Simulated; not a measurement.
The relaxed structure here is a generated cell of Mg2Si: the first start was made by placing the elements on the sites of a structure type, and the end was not matched to a known phase here, so it may be hypothetical. Known forms of Mg2Si include space group No. 225.

One stationary structure of Mg₂Si. The numbers are results of PBEsol (plane waves to 420 eV, PAW, scalar-relativistic), not measurements.

```xyz
12
Lattice="5.4734 -3.3361 0.0000 5.4734 3.3361 0.0000 0.0000 0.0000 6.6994" Properties=species:S:1:pos:R:3 pbc="T T T"
Si     9.7058     0.0000     0.0000
Si     4.2324     0.0000     3.3497
Si     1.2409     0.0000     0.0000
Si     6.7143     0.0000     3.3497
Mg     5.4734     2.3228     2.3244
Mg     5.4734    -2.3228     4.3750
Mg     5.4734     1.0133     5.6740
Mg     5.4734    -1.0133     1.0253
Mg     2.7367     1.4989     1.6748
Mg     2.7367    -1.4989     5.0245
Mg     8.2100    -1.4989     5.0245
Mg     8.2100     1.4989     1.6748
```

Question: Find the space group and the Wyckoff positions (tolerance 0.01 Å).

Answer: Space group Cmce (No. 64); a = 10.9467 Å, b = 6.6722 Å, c = 6.6994 Å, α = 90.00°, β = 90.00°, γ = 90.00°

```csv
atom,site,symmetry,x,y,z
Si,8d,2..,0.1134,0.0000,0.0000
Mg,8f,m..,0.0000,0.3481,0.1530
Mg,8e,.2.,0.2500,0.2246,0.2500
```

Question: Give the shortest distances between elements (the closest pairs, up to four, under 3.6 Å).

Answer: Si–Si 2.48 Å; Mg–Si 2.70 Å; Mg–Mg 2.88 Å.

- Volume per atom = 20.39 Å³
- Band gap = zero (metallic)
- Density of states at the Fermi level = about 0.28 states/eV/atom (0.05 eV Fermi–Dirac broadening, 7×7×6 k-mesh)

No spin polarisation in the result.

The run could not lose the symmetry of its start: the end is stationary, and may be a saddle point rather than a minimum.
